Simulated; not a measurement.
Structure search for Lu₃Si₂N₃

Theory: DFT PBE, scalar-relativistic, plane waves, PAW. All cells share a 420 eV cutoff and Γ-centred k meshes spaced at most about 0.3 Å⁻¹ (about 0.25 or finer for metals, 2π included). No spin polarisation.

The zero of energy is the elements' standard structures at the same level (N₂ as a molecule); no fitted shifts are applied.

All energies are static (0 K, no zero-point motion). Only the structures computed here compete, so a lower one can exist.

Invented guesses were relaxed alike, and ends that match in structure were merged. ΔE counts from the first row. Coordination counts N atoms around Lu and Si (those within 1.25 times the shortest such distance or 1.15 times the sum of covalent radii, 1.27 where that leaves under three; the shortest distance is added where it exceeds 1.18 times the sum of covalent radii; a slash parts the counts of unlike sites). The ends were matched against large subsets of the Crystallography Open Database and the Materials Project, so a missing match doesn't prove that a structure is unreported.

```
#                         reached from  type and space group  atoms  Å³/atom             coordination  ΔE (meV/atom)  gap on mesh (eV)  in databases
1  a cell proposed by chemical analogy      I4/mmm (No. 139)      8     13.6             Lu 5/6, Si 1              0              0.00      no match
2  a cell proposed by chemical analogy      P4/mmm (No. 123)      8     14.9  Lu 5/6, Si 4 from 3.5 Å            154              0.00      no match
3  a cell proposed by chemical analogy      I4/mmm (No. 139)      8     15.3  Lu 5/6, Si 4 from 3.6 Å            181              0.00      no match
```

The lowest: Space group I4/mmm (No. 139), tetragonal, a = 3.433 Å, c = 18.469 Å. Lu on a site of symmetry 4/mmm is surrounded by 6 N at 2.37–2.43 Å; Lu on a site of symmetry 4mm is surrounded by 5 N at 2.29–2.43 Å, 1 Si at 2.75 Å and 4 Si at 3.08 Å; Si is surrounded by 1 N at 1.82 Å, 4 Si at 2.57 Å, 1 Lu at 2.75 Å and 4 Lu at 3.08 Å; N on a site of symmetry 4mm has 1 Si at 1.82 Å and 5 Lu at 2.37–2.43 Å; N on a site of symmetry 4/mmm has 6 Lu at 2.29–2.43 Å. Its energy over the elements is −1.13 eV/atom. Whether it is stable depends on the other phases of the system, which aren't compared here. An observed structure of this formula, if there is one, may be missing.

```cif
data_structure
_symmetry_space_group_name_H-M 'P 1'
_symmetry_Int_Tables_number 1
_cell_length_a 9.5480
_cell_length_b 9.5480
_cell_length_c 9.5480
_cell_angle_alpha 159.286
_cell_angle_beta 159.286
_cell_angle_gamma 29.458
_cell_volume 108.84
loop_
_atom_site_label
_atom_site_type_symbol
_atom_site_fract_x
_atom_site_fract_y
_atom_site_fract_z
_atom_site_occupancy
Lu1 Lu 0.00000 0.00000 0.00000 1
Lu2 Lu 0.37579 0.37579 0.00000 1
Lu3 Lu 0.62421 0.62421 0.00000 1
Si1 Si 0.22702 0.22702 0.00000 1
Si2 Si 0.77298 0.77298 0.00000 1
N1 N 0.12825 0.12825 0.00000 1
N2 N 0.87175 0.87175 0.00000 1
N3 N 0.50000 0.50000 0.00000 1
```

The second: Space group P4/mmm (No. 123), tetragonal, a = 3.348 Å, c = 10.616 Å. Around Lu on a site of symmetry 4/mmm lie 6 N at 2.28–2.37 Å; Lu on a site of symmetry 4mm has 5 N at 2.37–2.39 Å; around Si lie 4 Si at 2.37 Å; around N on a site of symmetry 4mm lie 5 Lu at 2.28–2.37 Å; 1 more site not described. Counting N atoms around Lu and Si, the first has Lu 5/6, Si 1 and the second has Lu 5/6, Si 4 from 3.5 Å. The second holds Si–Si nets (shortest 2.37 Å); in the first the shortest Si–Si distance is 2.57 Å, near bonding range too. Cells relaxed within their symmetry can be saddle points. Some types were kept out of the candidates beforehand, so the set may lack a known form.
